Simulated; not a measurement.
LaSe:
```
LaSe
1.0
    0.00000     3.05318     3.05318
    3.05318     0.00000     3.05318
    3.05318     3.05318     0.00000
La Se
1 1
Direct
  0.00000   0.00000   0.00000
  0.50000   0.50000   0.50000
```

Relaxed with r²SCAN. Special points in fractions of this cell's reciprocal vectors: Γ (0.000, 0.000, 0.000); X (0.500, 0.000, 0.500); U (0.625, 0.250, 0.625); K (0.375, 0.375, 0.750); L (0.500, 0.500, 0.500); W (0.500, 0.250, 0.750).

Task: List the band energies nearest the Fermi level at these points for DFT-r²SCAN with PAW potentials.

Result: In eV from the Fermi level; about four levels below and three above (degenerate sets whole), none deeper than 8.9 eV; points with the same levels are listed once.

```csv
k,below,above
Γ,-3.40 -3.40 -3.40,0.08 0.08 0.08
X,-4.21 -3.60 -3.60 -1.80,1.54 1.55 1.65 1.65
U,-4.72 -4.26 -4.23 -0.48,1.35 1.45 1.60
L,-5.99 -4.89 -4.89,1.01 1.39 1.39
W,-4.92 -4.17 -4.17,0.45 0.45 1.60 1.60
```

Space group Fm-3m (rock salt). The workflow started from a Materials Project entry (that database holds measured and hypothetical structures alike); the Crystallography Open Database files this formula in space group No. 225, but the cells were not matched. Whether it is the stable phase at ambient conditions was not checked. The cell was relaxed with r²SCAN under the symmetry of its start; whether a distortion lowers the energy is not shown. With an odd number of electrons in the cell and no spin polarisation, the count alone makes it a metal. Spin–orbit coupling is left out wherever it is not named.

Potentials: the later of the program's two PAW sets.
